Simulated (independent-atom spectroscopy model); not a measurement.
**X-ray reflectivity of Bi₂Se₃ / InP**

Model calculation of the specular X-ray reflectivity by Parratt recursion with Névot-Croce roughness and Henke factors; no beam divergence or background; θ is the grazing angle of incidence, not 2θ. Photon energy 8047.8 eV; layers from the top.

```
 layer  density (g/cm³)  thickness (nm)  roughness of its top (nm)
Bi₂Se₃             6.09             4.1                       0.99
   InP             4.81       substrate                       0.38
```

```tsv
θ (°)	log₁₀ R
0.1	-0.03
0.15	-0.04
0.2	-0.07
0.25	-0.11
0.3	-0.35
0.35	-0.95
0.4	-1.32
0.45	-1.61
0.5	-1.86
0.55	-2.08
0.6	-2.30
0.65	-2.51
0.7	-2.72
0.75	-2.94
0.8	-3.15
0.85	-3.38
0.9	-3.62
0.95	-3.87
1	-4.13
1.05	-4.39
1.1	-4.64
1.15	-4.85
1.2	-5.01
1.25	-5.10
1.3	-5.15
1.35	-5.19
1.4	-5.24
1.45	-5.30
1.5	-5.37
1.55	-5.47
1.6	-5.57
1.65	-5.70
1.7	-5.84
1.75	-6.00
1.8	-6.16
1.85	-6.34
1.9	-6.52
1.95	-6.70
2	-6.86
2.05	-6.99
```

The reflectivity stays below one half from 0.3° on. Away from its ends the grid shows no minima deeper than 0.02 in log₁₀ R, and log₁₀ R is -7.0 at 2.05°.
